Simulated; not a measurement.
EuAl$_{2}$ (cubic Laves (MgCu2 type), Fd-3m) at seven volumes, plane-wave PAW r²SCAN, scaled uniformly. One row is withheld.

```
V (Å³/atom)  P (GPa)
-----------  -------
19.724             ?
20.375          4.27
21.025          1.98
21.675          0.01
22.325         -1.69
22.976         -3.13
23.626         -4.37
```

Q: Fit the shown pressures and predict the withheld one.

A: P = (3/2)B₀(x^(7/2) − x^(5/2))[1 + (3/4)(B′ − 4)(x − 1)] with x = (V₀/V)^(2/3). Least squares on the six rows gives V₀ = 21.677 Å³/atom, B₀ = 60.7 GPa, B′ = 4.14. At V = 19.724, x = 1.0650 and P = 6.97 GPa. The run itself gave 6.95 GPa.

The workflow started from an entry of the Crystallography Open Database (COD). Whether it is the stable phase at ambient conditions was not checked. Symmetry was held in the r²SCAN relaxation; whether a distortion lowers the energy is not shown. Magnetic state: ferromagnetic, which is not the lowest state found: on a coarser mesh, with the two Eu moments of the cell antiparallel, the energy came out slightly lower. The 4f shell is in the valence, and the state reached may lie above the lowest one. Other orbital occupations within this spin state were not tried. No Hubbard U is applied. Spin–orbit coupling is left out wherever it is not named.

Potentials: the later of the program's two PAW sets.
